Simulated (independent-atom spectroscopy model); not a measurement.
Ti₂Bi₂O₇: neutron scattering length density

Material: Ti₂Bi₂O₇, density 7.363 g/cm³ (from a DFT-relaxed cell). Computed from tabulated neutron scattering lengths and cross sections; absorption goes as the wavelength, and magnetic scattering is left out.

Input settings:

```yaml
task: "neutron"
elements: ["Ti", "Bi", "O"]
counts: [2, 2, 7]
density: 7.363   # g/cm^3
wavelength: 4.0   # A
hydrogen: "none present"
```

Wavelength 4 Å.

```
Scattering length density                                : 3.61 × 10⁻⁶ Å⁻²
Critical q                                               : 0.0135 Å⁻¹
Absorption coefficient                                   : 0.193 cm⁻¹
Incoherent coefficient                                   : 0.0408 cm⁻¹
N × coherent cross section (no crystal structure)        : 0.361 cm⁻¹
1/e length, absorption and incoherent                    : 42.8 mm
X-ray scattering length density at Cu Kα (rₑNΣf₁, Henke) : 51.8 × 10⁻⁶ Å⁻²
```
